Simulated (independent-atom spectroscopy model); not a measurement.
**X-ray reflectivity of ZrN / Si**

Model calculation of the specular X-ray reflectivity by Parratt recursion with Névot-Croce roughness and Henke factors; no beam divergence or background; θ is the grazing angle of incidence, not 2θ. Photon energy 8047.8 eV; layers from the top.

```csv
layer,density (g/cm³),thickness (nm),roughness of its top (nm)
ZrN,6.07,7.4,0.52
Si,2.33,substrate,0.6
```

(θ (°), log₁₀ R): (0.100, -0.01), (0.150, -0.02), (0.200, -0.04), (0.250, -0.17), (0.300, -0.34), (0.350, -0.53), (0.400, -0.75), (0.450, -1.03), (0.500, -1.35), (0.550, -1.74), (0.600, -2.22), (0.650, -2.81), (0.700, -3.13), (0.750, -2.91), (0.800, -2.74), (0.850, -2.68), (0.900, -2.70), (0.950, -2.78), (1.000, -2.92), (1.050, -3.12), (1.100, -3.39), (1.150, -3.74), (1.200, -4.15), (1.250, -4.38), (1.300, -4.25), (1.350, -4.07), (1.400, -3.97), (1.450, -3.94), (1.500, -3.98), (1.550, -4.07), (1.600, -4.21), (1.650, -4.42), (1.700, -4.68), (1.750, -5.00), (1.800, -5.30), (1.850, -5.37), (1.900, -5.25), (1.950, -5.13), (2.000, -5.07), (2.050, -5.07), (2.100, -5.13), (2.150, -5.23), (2.200, -5.38), (2.250, -5.59), (2.300, -5.84), (2.350, -6.11), (2.400, -6.31), (2.450, -6.35), (2.500, -6.29), (2.550, -6.23)

The reflectivity stays below one half from 0.3° on. Away from its ends the grid shows 4 minima deeper than 0.02 in log₁₀ R, and log₁₀ R is -6.2 at 2.55°.
